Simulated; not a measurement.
The relaxed structure here is a generated cell of TiNi: the first start was made by a random draw of sites in a space group, and the end was not matched to a known phase here, so it may be hypothetical. Known forms of TiNi include space group No. 221.

A relaxed structure of TiNi. Space group Ama2 (No. 40). Computed with PBEsol (plane waves to 420 eV, PAW, scalar-relativistic).

Space group Ama2 (No. 40); a = 4.813 Å, b = 9.410 Å, c = 4.691 Å, α = 90.00°, β = 90.00°, γ = 90.00°

```
atom  site  symmetry       x       y       z
----  ----  --------  ------  ------  ------
Ni      4a       ..2  0.0000  0.0000  0.0573
Ni      4b       m..  0.2500  0.3195  0.3252
Ti      4b       m..  0.2500  0.0588  0.5169
Ti      4b       m..  0.7500  0.2282  0.3581
```
(The calculation used a cell of 8 atoms; values per cell refer to that cell.)

Predict the magnetic moment from PBEsol.

Zero (the starting moments vanished).

No spin polarisation in the result: the starting moments vanished. A magnetic state may lie lower.

The run could not lose the symmetry of its start: the end is stationary, and may be a saddle point rather than a minimum.
